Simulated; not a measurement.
# GdIr₃ (Pm-3m): moments, gap and shell filling against U

```xyz
4
Lattice="4.0564 0.0000 0.0000 0.0000 4.0564 0.0000 0.0000 0.0000 4.0564" Properties=species:S:1:pos:R:3 pbc="T T T"
Gd    0.0000    0.0000    0.0000
Ir    0.0000    2.0282    2.0282
Ir    2.0282    2.0282    0.0000
Ir    2.0282    0.0000    2.0282
```

Geometry: a structure from the Materials Project; nothing is relaxed.

Common settings: PBE, 8×8×8 k mesh, Fermi–Dirac smearing of 0.05 eV. PAW means the program on its default frozen-core files; LAPW is all-electron LAPW. Site moments are integrated in spheres about the atoms, whose radii differ between the methods. Start moments of the first PAW run (μB): Gd1 -7.

U is Dudarev's effective value on Löwdin-orthogonalised free-atom orbitals with fully localised double counting, unless a row says otherwise (a row with U and J takes Liechtenstein's form); the search for lower states is left at its default. Gaps are Kohn–Sham gaps on the k mesh over both spins.

```json
{"run": "no U", "largest site moment PAW (μB)": "6.88", "largest site moment LAPW (μB)": "6.92", "gap PAW (eV)": "metal", "gap LAPW (eV)": "metal", "Gd f electrons PAW": "7.16", "electrons LAPW": "7.13", "P PAW (GPa)": "2.2", "P LAPW (GPa)": "2.2"}
{"run": "U = 2 eV on Gd f", "largest site moment PAW (μB)": "6.94", "largest site moment LAPW (μB)": "–", "gap PAW (eV)": "metal", "gap LAPW (eV)": "–", "Gd f electrons PAW": "7.10", "electrons LAPW": "–", "P PAW (GPa)": "?", "P LAPW (GPa)": "–"}
{"run": "U = 4 eV on Gd f", "largest site moment PAW (μB)": "6.98", "largest site moment LAPW (μB)": "7.02", "gap PAW (eV)": "metal", "gap LAPW (eV)": "metal", "Gd f electrons PAW": "7.07", "electrons LAPW": "7.07", "P PAW (GPa)": "3.4", "P LAPW (GPa)": "3.4"}
{"run": "U = 6 eV on Gd f", "largest site moment PAW (μB)": "7.00", "largest site moment LAPW (μB)": "–", "gap PAW (eV)": "metal", "gap LAPW (eV)": "–", "Gd f electrons PAW": "7.05", "electrons LAPW": "–", "P PAW (GPa)": "?", "P LAPW (GPa)": "–"}
```

Question: What belongs in the row "U = 6 eV on Gd f", column "P PAW (GPa)"?

Answer: 3.8.

Question: Fill in "P PAW (GPa)" for the row "U = 2 eV on Gd f".

Answer: 2.9.

Spin–orbit coupling is left out although heavy atoms are present. With open f shells a run can end in a state that isn't the lowest. The magnetic state is the one that this cell and start allow. It needn't be the compound's measured order, which may need a larger cell or be absent.

Cost: 6 timed runs behind this (inputs of 4 atoms) needed 10 s to 1.7 min of wall time each (median 11 s), on 2 threads of Arm Neoverse V2. Launch command: `dft run input.yaml --threads 2 --pin off --max-ram 6144MiB --backend cpu --events-out ev --progress --plain --runs-dir out`. The hosts were shared, so the times are rough. The program was a development build.
